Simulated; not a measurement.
A sheet of C4H (diamond (111) sheet of 4 bilayers, P-3m1 in the vacuum cell, 10 atoms) under equal strain ε along x and y, atoms relaxed, DFT-PBE with PAW potentials. Strained cells keep size and symmetry, so buckling is not allowed; words on stability below refer to the unstrained layer.

```csv
ε (%),tension xx (N/m),gap on the k-mesh (eV)
-4,-49.79,2.27
-2,?,?
0,-0.01,2.79
2,18.70,2.98
4,33.98,3.12
```

Q: Fit the shown tensions and predict the withheld one.

A: A parabola gives σ = -0.12 + 1046.2ε + (-4876)ε² N/m, whose slope estimates C11 + C12. At ε = -0.02 that is -22.99 N/m. The run itself gave -22.65 N/m.

Q: Do the same for the gap, with a straight line.

A: E_g = 2.74 + (10.80)ε eV gives 2.52 eV. The run gave 2.56 eV.

The layer was typed in or built on a layer type; whether it exists free-standing was not checked. The cell was relaxed with PBE under the symmetry of its start; its stability against distortions is not shown here.

Potentials: the later of the program's two PAW sets.
